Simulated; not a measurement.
The relaxed structure here is a generated cell of CdTe: the first start was made by placing the elements on the sites of a structure type, and the end was not matched to a known phase here, so it may be hypothetical. Known forms of CdTe include space group No. 216.

One stationary structure of CdTe. The numbers are results of r2SCAN (plane waves to 500 eV, PAW, scalar-relativistic), not measurements.

```cif
data_Cd2Te2
_chemical_formula_sum 'Cd2 Te2'
_space_group_name_H-M_alt 'P 1'
_space_group_IT_number 1
_cell_length_a 4.32202
_cell_length_b 4.32202
_cell_length_c 7.89754
_cell_angle_alpha 90.000
_cell_angle_beta 90.000
_cell_angle_gamma 90.000
loop_
_space_group_symop_operation_xyz
  'x, y, z'
loop_
_atom_site_label
_atom_site_type_symbol
_atom_site_fract_x
_atom_site_fract_y
_atom_site_fract_z
_atom_site_occupancy
Cd1 Cd 0.00000 0.50000 0.00000 1
Cd2 Cd 0.50000 0.00000 0.50000 1
Te1 Te 0.00000 0.00000 0.25000 1
Te2 Te 0.00000 0.00000 0.75000 1
```

Q: Determine the symmetry and give the standard cell with its independent sites.

A: Space group P4₂/mmc (No. 131); a = b = 4.3220 Å, c = 7.8975 Å, α = β = γ = 90.00°

| atom | site | symmetry | x | y | z |
|---|---|---|---|---|---|
| Cd | 2c | mmm. | 0.0000 | 0.5000 | 0.0000 |
| Te | 2e | -4m2 | 0.0000 | 0.0000 | 0.2500 |

Q: Give the shortest distances between elements (the closest pairs, up to four, under 3.6 Å).

A: Cd–Te 2.93 Å.

| Item | Result |
|---|---|
| Volume per atom | 36.88 Å³ |
| Density | 5.40 g/cm³ |
| Band gap | zero (metallic) |
| Density of states at the Fermi level | about 0.20 states/eV/atom (0.05 eV Fermi–Dirac broadening, 11×11×6 k-mesh) |

No spin polarisation in the result.

The run could not lower the symmetry of its start; a shaken copy of this end point relaxes with r2SCAN to Pm (No. 6), 0.32 eV/atom lower.
